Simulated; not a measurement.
**Two-dimensional WGe2P4, first-principles data**

WGe2P4:
```yaml
crystal:
  lattice:
    - [3.54893, 0.00000, 0.00000]
    - [-1.77446, 3.07346, 0.00000]
    - [0.00000, 0.00000, 46.00000]
  atoms:
    - { symbol: P, position: [0.33333, 0.66667, 0.39532] }
    - { symbol: Ge, position: [0.66667, 0.33333, 0.41909] }
    - { symbol: P, position: [0.66667, 0.33333, 0.46982] }
    - { symbol: W, position: [0.00000, 0.00000, 0.50000] }
    - { symbol: P, position: [0.66667, 0.33333, 0.53018] }
    - { symbol: Ge, position: [0.66667, 0.33333, 0.58091] }
    - { symbol: P, position: [0.33333, 0.66667, 0.60468] }
```
Free-standing layer in the xy plane with vacuum along z and no interaction between images.

Method: the unnamed program at the PBE level (PAW). Lattice and atoms are relaxed at this level; other levels are named.

**Structure**

| Quantity | Value |
|---|---|
| In-plane lattice | a = 3.549 Å |
| Distance between the outermost nuclei | 9.63 Å |

**Electronic structure**

| Quantity | Value |
|---|---|
| Band gap | 0.47 eV (direct) |
| Valence-band maximum | at K |
| Conduction-band minimum | at K |
| Ionisation potential (Kohn–Sham) | 5.33 eV |
| Electron affinity (Kohn–Sham) | 4.85 eV |
| Electron effective mass, in the valley at K | 0.20 mₑ |
| Hole effective mass, in the valley at K | 0.23 mₑ |
| Electron effective mass with spin–orbit coupling, in the valley at K | 0.093 mₑ |
| Hole effective mass with spin–orbit coupling, in the valley at K | 0.098 mₑ |
| Gap with spin–orbit coupling | 0.22 eV |

Space group P-6m2 (MA2Z4 (prismatic core, outer Z over the empty site)-type). The layer was typed in or built on a layer type; whether it exists free-standing was not checked. The PBE relaxation kept the symmetry of its start; its stability against distortions is not shown here. The run is not spin-polarised. Spin–orbit coupling is left out wherever it is not named.

Potentials: the later of the program's two PAW sets.
